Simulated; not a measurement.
Al2O3:
```
CELL_PARAMETERS angstrom
      5.78594     0.00000     0.00000
     -2.89297     5.01077     0.00000
      0.00000     0.00000    26.00000
ATOMIC_POSITIONS crystal
  Al 0.66667 0.33333 0.50000
  Al 0.33333 0.66667 0.50000
  O  0.48285 0.00000 0.50000
  O  0.00000 0.48285 0.50000
  O  0.51715 0.51715 0.50000
```
Free-standing layer in the xy plane with vacuum along z and no interaction between images.

Relaxed with r²SCAN+D4.

Tabulate the total density of states from r²SCAN+D4 (plane waves, PAW).

States/eV per cell of 5 atoms, means over 0.25 eV bins, energy of the bin centre from the valence-band maximum.

```
E (eV)  total
------  -----
-6.20    0.00
-5.95    1.10
-5.70    1.70
-5.45    2.17
-5.20    2.54
-4.95    0.49
-4.70    0.49
-4.45    2.33
-4.20    2.28
-3.95    1.80
-3.70    2.56
-3.45    6.53
-3.20    0.00
-2.95    0.00
-2.70    0.00
-2.45    1.53
-2.20    4.64
-1.95    5.26
-1.70    7.90
-1.45    7.57
-1.20   12.87
-0.95    0.40
-0.70    2.03
-0.45    3.41
-0.20    1.96
0.05     0.43
0.30     0.00
0.55     0.00
0.80     0.00
1.05     0.00
1.30     0.00
1.55     0.00
1.80     0.00
2.05     0.00
2.30     0.00
2.55     0.00
2.80     0.00
3.05     0.00
3.30     0.00
3.55     0.00
3.80     0.00
4.05     0.00
4.30     0.43
4.55     0.97
4.80     1.04
5.05     1.13
5.30     1.29
5.55     1.86
5.80     0.99
```

Space group P-62m. The layer was typed in or built on a layer type; whether it exists free-standing was not checked. It is flat by the symmetry kept. The r²SCAN+D4 relaxation kept the symmetry of its start; whether a distortion lowers the energy is not shown.

Potentials: the later of the program's two PAW sets.
